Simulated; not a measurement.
MnPS$_{3}$:
```xyz
10
Lattice="2.9728 5.1531 0.0000 -2.9728 5.1531 0.0000 -1.9591 0.0000 6.5740" Properties=species:S:1:pos:R:3 pbc="T T T"
Mn     0.0000     6.8769     0.0000
Mn     0.0000     3.4293     0.0000
P     -2.9706     5.1531     1.0975
P      1.0116     5.1531     5.4764
S     -1.9840     3.4424     1.5946
S      0.0249     6.8637     4.9793
S      0.0249     3.4424     4.9793
S     -1.9840     6.8637     1.5946
S     -2.9573     5.1531     4.9824
S      0.9982     5.1531     1.5916
```
The run is spin-polarised; directions of the spins, atom by atom: ↓ ↑ 0 0 0 0 0 0 0 0.

Tensor components refer to the Cartesian frame of this cell.

Question: Give the high-frequency dielectric tensor and the Born effective charge tensors of the independent atoms from DFPT, DFT-PBEsol with PAW potentials.

Answer: 
ε∞:
```
 9.98   0.00  -0.02
 0.00   9.96   0.00
-0.02   0.00   4.79
```
Z* of atom 1 (Mn), rows: field, columns: displacement, in e:
```
2.60  0.00  0.00
0.00  2.61  0.00
0.02  0.00  1.11
```
Z* of atom 3 (P), rows: field, columns: displacement, in e:
```
 3.30   0.00  -0.02
 0.00   3.31   0.00
-0.05   0.00   0.48
```
Z* of atom 5 (S), rows: field, columns: displacement, in e:
```
-1.68   0.50   0.12
 0.49  -2.26  -0.21
 0.00   0.00  -0.50
```
Z* of atom 9 (S), rows: field, columns: displacement, in e:
```
-2.53   0.00  -0.22
 0.00  -1.40   0.00
 0.03   0.00  -0.59
```

Space group C2/m. The first step of the workflow began from a Materials Project structure, measured or hypothetical; the Crystallography Open Database copy checked does not list it. Its standing as an ambient phase is unchecked. Symmetry was held in the PBEsol relaxation, as lowered by the spin order; whether a distortion lowers the energy is not shown. Spin order of the final state: antiferromagnetic, chosen from 5 collinear starts compared on coarse meshes (ties went to the first, and starts can fall back to one state), not a proven ground state. No Hubbard U is applied. A crystal of weakly bound layers computed without a dispersion correction: the cell and the soft elastic constants depend strongly on that.

Potentials: the later of the program's two PAW sets.
